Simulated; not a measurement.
**Structure search for NbSiO₄**

The calculation used DFT PBE, scalar-relativistic, plane waves, PAW. Settings: cutoff 420 eV, Γ-centred meshes spaced at most about 0.3 Å⁻¹, and about 0.25 Å⁻¹ or finer for metals (2π included), Gaussian smearing. Spin is collinear in cells that carry moments; the others ran without spin or lost their moments.

Formation energies are uncorrected and refer to the elements' standard structures at the same level (O₂ as a molecule).

All energies are static (0 K, no zero-point motion). Only the structures computed here compete, so a lower one can exist. Kohn–Sham gaps at this level usually fall short of measured ones. In Cmmm, P4/mmm at 9.3 Å³/atom, P6/mmm, P4/mmm at 23.9 Å³/atom an odd number of electrons in the primitive cell allows no gap without spin; a larger cell or a magnetic state could open one. A magnetic state wasn't ruled out in cells without spin, among them Cmcm, Cmmm, P2/c, P4/mmm at 9.3 Å³/atom, P6/mmm and others. The magnetic state reached may not be the lowest.

Invented guesses were relaxed alike, and ends that match in structure, energy and magnetic state were merged. ΔE counts from the first row. Coordination counts O atoms around Nb and Si (those within 1.25 times the shortest such distance or 1.15 times the sum of covalent radii, 1.27 where that leaves under three; a plus sign parts nearer from farther groups; the shortest distance is added where it exceeds 1.18 times the sum of covalent radii). The ends were matched against large subsets of the Crystallography Open Database and the Materials Project, so a missing match doesn't prove that a structure is unreported.

| # | reached from | type and space group | atoms | Å³/atom | coordination | ΔE (meV/atom) | gap on mesh (eV) | moments | in databases |
| --- | --- | --- | --- | --- | --- | --- | --- | --- | --- |
| 1 | a cell proposed by chemical analogy | Cmcm (No. 63) | 12 | 11.9 | Nb 2+4, Si 4 | 0 | 0.00 | none | no match |
| 2 | NbVO4 type (Cmmm) | Cmmm (No. 65) | 6 | 9.9 | Nb 6, Si 6 | 25 | 0.00 | none | no match |
| 3 | a cell proposed by chemical analogy | P2/c (No. 13) | 12 | 9.8 | Nb 6, Si 6 | 49 | 0.00 | none | no match |
| 4 | BPO4 type (I-4), changed on relaxing | I-4m2 (No. 119) | 6 | 21.5 | Nb 4, Si 4 | 94 | 0.58 | parallel, 0.4 μB | no match |
| 5 | CaSnF4 type (P4/mmm) | P4/mmm (No. 123) | 6 | 9.3 | Nb 8, Si 8 | 593 | 0.00 | none | no match |
| 6 | AlTlF4 type (P4/mmm) | P4/mmm (No. 123) | 6 | 10.6 | Nb 8, Si 4+2 | 1102 | 0.00 | parallel, 0.7 μB | no match |
| 7 | TiCrB4 type (P6/mmm) | P6/mmm (No. 191) | 6 | 9.7 | Nb 12, Si 12 from 2.5 Å | 2308 | 0.00 | none | no match |
| 8 | random cell | P4/mmm (No. 123) | 6 | 23.9 | Nb 4, Si 8 from 3.3 Å | 2406 | 0.00 | none | no match |
| 9 | HoCdCu4 type (F-43m) | F-43m (No. 216) | 6 | 10.2 | Nb 12, Si 12 from 2.6 Å | 3221 | 0.00 | parallel, 0.6 μB | no match |

The lowest: Space group Cmcm (No. 63), orthorhombic, a = 5.746 Å, b = 8.283 Å, c = 5.984 Å. Nb is surrounded by 2 O at 1.95 Å, 4 O at 2.14 Å and 2 Nb at 2.99 Å; around Si lie 4 O at 1.63–1.66 Å; O on its first site has 1 Si at 1.63 Å and 1 Nb at 1.95 Å; O on its second site has 1 Si at 1.66 Å and 2 Nb at 2.14 Å. Its energy over the elements is −2.55 eV/atom. Whether it is stable depends on the other phases of the system, which aren't compared here. An observed structure of this formula, if there is one, may be missing.

```
Nb Si O
1.0
     2.87293   -4.14172    0.00000
     2.87293    4.14172    0.00000
     0.00000    0.00000    5.98360
Nb Si O
2 2 8
Direct
  0.00000 0.00000 0.50000
  0.00000 0.00000 0.00000
  0.64790 0.35210 0.75000
  0.35210 0.64790 0.25000
  0.76574 0.23426 0.96756
  0.76574 0.23426 0.53244
  0.29554 0.23132 0.75000
  0.76868 0.70446 0.75000
  0.23426 0.76574 0.03244
  0.23426 0.76574 0.46756
  0.23132 0.29554 0.25000
  0.70446 0.76868 0.25000
```

The second: Space group Cmmm (No. 65), orthorhombic, a = 6.472 Å, b = 6.579 Å, c = 2.785 Å. Around Nb lie 6 O at 2.05–2.06 Å and 2 Nb at 2.79 Å; Si has 6 O at 1.78–1.83 Å; O on a site of symmetry 2mm has 2 Si at 1.83 Å and 1 Nb at 2.05 Å; around O on a site of symmetry m2m lie 1 Si at 1.78 Å and 2 Nb at 2.06 Å. Counting O atoms around Nb and Si, the first has Nb 2+4, Si 4 and the second has Nb 6, Si 6. Cells relaxed within their symmetry can be saddle points. Some types were kept out of the candidates beforehand, so the set may lack a known form.
